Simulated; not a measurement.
Unnamed-code input:

Unnamed-code input:
```yaml
crystal:
  lattice:
    - [4.9468731673, -4.0278760967, 0.0]
    - [4.9468731673, 4.0278760967, 0.0]
    - [0.0, 0.0, 10.3561491295]
  atoms:
    - { symbol: Y, position: [0.3725286897, 0.6274713103, 0.25] }
    - { symbol: Y, position: [0.6274713103, 0.3725286897, 0.75] }
    - { symbol: Y, position: [0.7971023471, 0.7971023471, 0.5] }
    - { symbol: Y, position: [0.2028976529, 0.2028976529, 0.5] }
    - { symbol: Y, position: [0.2028976529, 0.2028976529, 0.0] }
    - { symbol: Y, position: [0.7971023471, 0.7971023471, 0.0] }
    - { symbol: In, position: [0.9892402373, 0.0107597627, 0.25] }
    - { symbol: In, position: [0.0107597627, 0.9892402373, 0.75] }
    - { symbol: In, position: [0.6901550598, 0.3098449402, 0.0470029379] }
    - { symbol: In, position: [0.3098449402, 0.6901550598, 0.9529970621] }
    - { symbol: In, position: [0.3098449402, 0.6901550598, 0.5470029379] }
    - { symbol: In, position: [0.6901550598, 0.3098449402, 0.4529970621] }
    - { symbol: In, position: [0.4919734509, 0.0767645609, 0.25] }
    - { symbol: In, position: [0.5080265491, 0.9232354391, 0.75] }
    - { symbol: In, position: [0.0767645609, 0.4919734509, 0.75] }
    - { symbol: In, position: [0.9232354391, 0.5080265491, 0.25] }
kpoints:
  mp_grid: { grid: [7, 7, 4] }
hamiltonian:
  xc: r2scan
  pseudopotentials: { kind: paw }
scf:
  occupations: { method: gaussian, width: 0.1 }
relax:
  f_tol: 0.01
  max_steps: 60
  cell: { stress_tol: 0.008 }
output: { eigenvalues: true }
```

Output (shortened):

```
Relaxation: its limit of steps is 60 (relax.max_steps)
Pseudopotentials: kind: paw
Pseudopotential: Y, paw, valence charge 11
Pseudopotential: In, paw, valence charge 13
Functional definition: r2SCAN
Crystal: 16 atoms, lattice volume = 412.701 Å³
Basis set: ecut = 500 eV, 10489 PW (Γ), exchange–correlation on 192×192×320 points (64 copies of the dense FFT grid, shifted against one another)
Bands: 118, of which v1, the nominal top of the filled ones, is band 98 counted from 1 (97 counted from 0)
Symmetry: 8 space group operations
Space group: Cmcm (ITA 63), of the structure as read, at distance tolerance 7.4e-5 Å
k-points: 48 of 196
PAW frozen core: Y, regenerated for the run's functional
PAW frozen core: In, regenerated for the run's functional
Initial wavefunctions: pseudopotential atomic-orbital guess
Eigensolver: davidson
Functional: x = r2scan, c = r2scan; τ floored in thin density (d = 2e-4 eV/Å³)
all-band conjugate gradients solve this SCF's bands
SCF 1 converged in 8 iterations: F = -79286.592989 eV  dr2 = 1.32e-8
relax step   1: F+E_penalty+E_count = -79286.59298920 eV  Δ(F+E_penalty+E_count) = +0.000e0 eV  max|allowed force component| = 2.390e-2 eV/Å  Δτ_max = 0.0000 Å  P = -0.014 GPa  Ω = 412.701 Å³  (8 SCF iters, dr2 threshold 1.00e-7 eV, accepted)
density extrapolation: transplant  |δρ|_rms = 2.365e-2 e/Å³  SAD shift = 1.198e-2 e/Å³
Crystal: 16 atoms, lattice volume = 412.379 Å³
Basis set: ecut = 500 eV, 10453 PW (Γ), exchange–correlation on 192×192×320 points (64 copies of the dense FFT grid, shifted against one another)
Initial density: handed on by an earlier stage of this run
Initial wavefunctions: those handed on with the density
SCF 2 converged in 8 iterations: F = -79286.593646 eV  dr2 = 1.85e-9
relax step   2: F+E_penalty+E_count = -79286.59364567 eV  Δ(F+E_penalty+E_count) = -6.565e-4 eV  max|allowed force component| = 5.851e-3 eV/Å  Δτ_max = 0.0127 Å  P = +0.016 GPa  Ω = 412.379 Å³  energy of the carried Pulay correction = +3.898e-5 eV  (8 SCF …
density extrapolation: transplant  |δρ|_rms = 2.365e-2 e/Å³  SAD shift = 2.217e-3 e/Å³
Crystal: 16 atoms, lattice volume = 412.519 Å³
Basis set: ecut = 500 eV, 10469 PW (Γ), exchange–correlation on 192×192×320 points (64 copies of the dense FFT grid, shifted against one another)
SCF 3 converged in 7 iterations: F = -79286.593713 eV  dr2 = 1.46e-9
relax step   3: F+E_penalty+E_count = -79286.59371310 eV  Δ(F+E_penalty+E_count) = -6.743e-5 eV  max|allowed force component| = 7.393e-4 eV/Å  Δτ_max = 0.0021 Å  P = -0.002 GPa  Ω = 412.519 Å³  energy of the carried Pulay correction = +2.193e-5 eV  (7 SCF …
Crystal: 16 atoms, lattice volume = 412.519 Å³
Initial wavefunctions: pseudopotential atomic-orbital guess (no wavefunctions were taken with the density)
SCF 4 converged in 5 iterations: F = -79286.593688 eV  dr2 = 1.83e-12
relax step   4: F+E_penalty+E_count = -79286.59368775 eV  Δ(F+E_penalty+E_count) = +2.536e-5 eV  max|allowed force component| = 7.382e-4 eV/Å  Δτ_max = 0.0000 Å  P = -0.002 GPa  Ω = 412.519 Å³  stress off target by 6.46e-3 GPa  SCF on the basis re-selected at …
SCF converged after 5 iterations
Stability not checked: this state was not tested for a lower state beside it, because too few of the mixer's solves of this state at the end of the SCF gave a …
Free energy (F): -79286.593688 eV
Harris-Foulkes:  -79286.593688 eV  (|F-HF|=5.82e-11)
Internal energy: -79286.559780 eV  (E = F + TS)
E sigma→0 (E₀):  -79286.576734 eV
Entropy (-TS):   -0.033908 eV (-2.119 meV/atom)
Fermi energy:    11.139580 eV
--- Per-component energies (eV) ---
  E_band       = -854.735019
  E_kinetic    = 4260.454639
  E_local      = -14235.682981  (includes V_loc(G=0)·N_el)
  E_nonlocal   = 3958.539903
  E_hartree    = 5415.309456
  E_xc         = -3028.425100
  E_vxc        = -2417.737835  (∫ρ·V_xc dr)
  E_paw        = -58877.155963  (= ΣΔE_a)
  E_vpaw       = -3400.774041  (= ΣTr[D̂ρ^β])
  E_aug_tail   = 0.000095  (compensation charges beyond the density's cutoff)
  E_vtau       = 149.846285  (kinetic-family band-sum trace: ∫τ·v_τ [+ j·A + Jᵃ·Aᵃ] dr)
  E_ewald      = -16788.331568
  E_core_change = 8.731738  (= ΣΔE_core)
  E_smearing   = -0.033908  (= −TS)
  E_closure    =  0.000000  (closes the sum)
  Σ components = -79286.593688   (vs F -79286.593688, Δ=0.00e0)
--- Forces (eV/Å), atoms counted from 1 ---
  atom   1  Y      0.00000000    -0.00044724     0.00000000
  atom   2  Y      0.00000000     0.00044724     0.00000000
  atom   3  Y     -0.00015353     0.00000000     0.00000000
  atom   4  Y      0.00015353     0.00000000     0.00000000
  atom   5  Y      0.00015353     0.00000000     0.00000000
  atom   6  Y     -0.00015353     0.00000000     0.00000000
  atom   7  In     0.00000000    -0.00020822     0.00000000
  atom   8  In     0.00000000     0.00020822     0.00000000
  atom   9  In     0.00000000    -0.00030302     0.00073825
  atom  10  In     0.00000000     0.00030302    -0.00073825
  atom  11  In     0.00000000     0.00030302     0.00073825
  atom  12  In     0.00000000    -0.00030302    -0.00073825
  atom  13  In     0.00047255     0.00073079     0.00000000
  atom  14  In    -0.00047255    -0.00073079     0.00000000
  atom  15  In     0.00047255    -0.00073079     0.00000000
  atom  16  In    -0.00047255     0.00073079     0.00000000
  max |Σ_I F_I| component: 3.47e-18 eV/Å
--- Stress (GPa, compression-positive) ---
       -0.006462       0.000000       0.000000
        0.000000       0.000847       0.000000
        0.000000       0.000000      -0.001040
  P = ⅓ Tr σ = -0.0022 GPa (-0.022 kbar)
  The stress holds the Pulay correction. Without it, at fixed plane waves, as pw.x and ABINIT print it: P = -0.0216 GPa
  The stress includes an estimate of the error left by incomplete SCF convergence (largest component  0.0000 GPa …
--- Band table (eV; the first three rows and the last of 48) ---
  k-point 0: bands = ["-33.4145", "-33.4142", "-33.4081", "-33.4080", "-33.1495", "-33.1495", "-12.8044", "-12.7947", "-12.7857", "-12.7824", "-12.7816", "-12.7771", "-12.7473", "-12.7456", "-12.7092", "-12.7088", "-12.6975", "-12.6909", "-12.5369", …
  k-point 1: bands = ["-33.4145", "-33.4143", "-33.4081", "-33.4080", "-33.1495", "-33.1495", "-12.8030", "-12.7962", "-12.7851", "-12.7822", "-12.7817", "-12.7780", "-12.7470", "-12.7458", "-12.7091", "-12.7089", "-12.6965", "-12.6918", "-12.5364", …
  k-point 2: bands = ["-33.4144", "-33.4144", "-33.4080", "-33.4080", "-33.1495", "-33.1495", "-12.7996", "-12.7996", "-12.7836", "-12.7836", "-12.7799", "-12.7799", "-12.7464", "-12.7464", "-12.7090", "-12.7090", "-12.6941", "-12.6941", "-12.5351", …
  k-point 47: bands = ["-33.4114", "-33.4114", "-33.4109", "-33.4109", "-33.1494", "-33.1494", "-12.7942", "-12.7942", "-12.7911", "-12.7911", "-12.7858", "-12.7858", "-12.7542", "-12.7542", "-12.7089", "-12.7089", "-12.6906", "-12.6906", "-12.5371", …
  band table: 118 of 118 bands, residual norms ≤ 1.0e-3 eV
--- Relaxed structure (3 steps of the walk, 3 accepted, 1 SCFs on fresh bases) ---
  F+E_penalty+E_count = -79286.59368775 eV   max|allowed force component| = 7.382e-4 eV/Å   (the final SCF, on the basis selected at the relaxed cell)
to start a new deck from the relaxed geometry:
  cell:  # Å, volume = 412.5194 Å³
    - [4.941576434207962, -4.026242419302531, 0.0]
    - [4.941576434207962, 4.026242419302531, 0.0]
    - [0.0, 0.0, 10.366900627846668]
  atoms:
    - { symbol: Y, position: [0.3738454685754936, 0.6261545314245064, 0.25] }
    - { symbol: Y, position: [0.6261545314245064, 0.3738454685754936, 0.7500000000000001] }
    - { symbol: Y, position: [0.7968960695352512, 0.7968960695352512, 0.5] }
    - { symbol: Y, position: [0.20310393046474895, 0.20310393046474895, 0.5] }
    - { symbol: Y, position: [0.20310393046474895, 0.20310393046474895, 0.0] }
    - { symbol: Y, position: [0.7968960695352512, 0.7968960695352512, 0.0] }
    - { symbol: In, position: [0.9900375868154403, 0.00996241318455976, 0.25] }
    - { symbol: In, position: [0.00996241318455976, 0.9900375868154403, 0.7500000000000001] }
    - { symbol: In, position: [0.6903215087440351, 0.3096784912559649, 0.046626052555238724] }
    - { symbol: In, position: [0.3096784912559649, 0.6903215087440351, 0.9533739474447616] }
    - { symbol: In, position: [0.3096784912559649, 0.6903215087440351, 0.5466260525552388] }
    - { symbol: In, position: [0.6903215087440351, 0.3096784912559649, 0.45337394744476134] }
    - { symbol: In, position: [0.49242255462264173, 0.07622723515804178, 0.25] }
    - { symbol: In, position: [0.5075774453773584, 0.9237727648419584, 0.7500000000000001] }
    - { symbol: In, position: [0.07622723515804178, 0.49242255462264173, 0.7500000000000001] }
    - { symbol: In, position: [0.9237727648419584, 0.5075774453773584, 0.25] }
```

Cost: around 17 core-minutes (rough) on shared cores.

The first step of the workflow began from a Materials Project structure, measured or hypothetical; the Crystallography Open Database copy checked does not list it. Its standing as an ambient phase is unchecked. Symmetry was held in the r²SCAN relaxation; its stability against distortions is not shown here. No spin polarisation was allowed. Scalar-relativistic: spin–orbit coupling is off unless named, which matters more the heavier the elements.

Potentials: the later of the program's two PAW sets.

The unnamed code is a plane-wave DFT program.
